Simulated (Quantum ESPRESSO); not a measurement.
Field gradients of AlBO3 from a PBE PAW density (pw.x of a modified build of Quantum ESPRESSO, JTH datasets) with the all-electron reconstruction of Petrilli and co-workers, 22.5 Ha, k-mesh 6×6×6 through Γ:

```yaml
crystal:
  lattice:
    - [2.23190, 1.28859, 4.58167]
    - [-2.23190, 1.28859, 4.58167]
    - [0.00000, -2.57718, 4.58167]
  atoms:
    - { symbol: Al, position: [0.00000, 0.00000, 0.00000] }
    - { symbol: Al, position: [0.50000, 0.50000, 0.50000] }
    - { symbol: B, position: [0.25000, 0.25000, 0.25000] }
    - { symbol: B, position: [0.75000, 0.75000, 0.75000] }
    - { symbol: O, position: [0.94084, 0.55916, 0.25000] }
    - { symbol: O, position: [0.25000, 0.94084, 0.55916] }
    - { symbol: O, position: [0.55916, 0.25000, 0.94084] }
    - { symbol: O, position: [0.05916, 0.44084, 0.75000] }
    - { symbol: O, position: [0.75000, 0.05916, 0.44084] }
    - { symbol: O, position: [0.44084, 0.75000, 0.05916] }
```
The cell was made here from an entry of the Crystallography Open Database (unchecked): atoms relaxed with PBE in the measured cell (PBE without dispersion, pw.x of Quantum ESPRESSO, symmetry kept).  Stability against distortions was not tested.

Vzz is the sum of three terms, each taken along its main axis: the smooth valence density, the ions (nucleus and frozen core) with the augmentation charges of all other spheres, and the all-electron minus smooth density in the atom's own sphere. The split hangs on the datasets.  Cores are frozen. Against all-electron runs on small test molecules, this scheme's |Vzz| missed by −7 % on Al, +19 % on B, −2 to +6 % on O.

```json
[
 {"site": "Al (atoms 1, 2)", "smooth valence density": "-0.016", "ions and other spheres": "0.003", "own sphere": "…", "Vzz (a.u.)": "…"},
 {"site": "B (atoms 3, 4)", "smooth valence density": "1.000", "ions and other spheres": "-0.803", "own sphere": "…", "Vzz (a.u.)": "…"},
 {"site": "O (atoms 5, 6, 7, 8, 9, 10)", "smooth valence density": "0.030", "ions and other spheres": "-0.227", "own sphere": "…", "Vzz (a.u.)": "…"}
]
```

Some entries are withheld; supply them.


- Al (atoms 1, 2), own sphere: -0.032
- Al (atoms 1, 2), Vzz (a.u.): -0.045
- B (atoms 3, 4), own sphere: 0.164
- B (atoms 3, 4), Vzz (a.u.): 0.362
- O (atoms 5, 6, 7, 8, 9, 10), own sphere: -0.635
- O (atoms 5, 6, 7, 8, 9, 10), Vzz (a.u.): -0.832
